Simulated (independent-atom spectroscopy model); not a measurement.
Angle-resolved photoemission from 1.8 nm PbS on SiC

Model calculation of the angle-resolved photoelectron peak ratio of a uniform film on a substrate, with effective attenuation lengths from TPP-2M inelastic mean free paths (nominal band gaps) corrected for elastic scattering by the single-scattering albedo, Dirac-Hartree-Slater cross sections, magic-angle geometry in the dipole approximation. Angles are from the surface normal. Film PbS (7.35 g/cm³) on SiC (3.21 g/cm³), photon energy 1253.6 eV, peaks Pb 4f7/2 (film) and C 1s (substrate).

Attenuation lengths: 1.90 nm for the film peak in the film, 1.70 nm for the substrate peak in the film and 1.93 nm in the substrate.

The ratio is R = R∞·[1 − exp(−d/(L_f cos θ))]/exp(−d/(L_s cos θ)), with L_f and L_s the first two lengths and R∞ = 4.840 the ratio of the bulk signals, which holds the third.

```tsv
emission angle (°)	film/substrate ratio
0	8.55
10	8.77
20	9.49
30	10.9
40	13.7
45	16.0
50	19.4
55	24.8
```
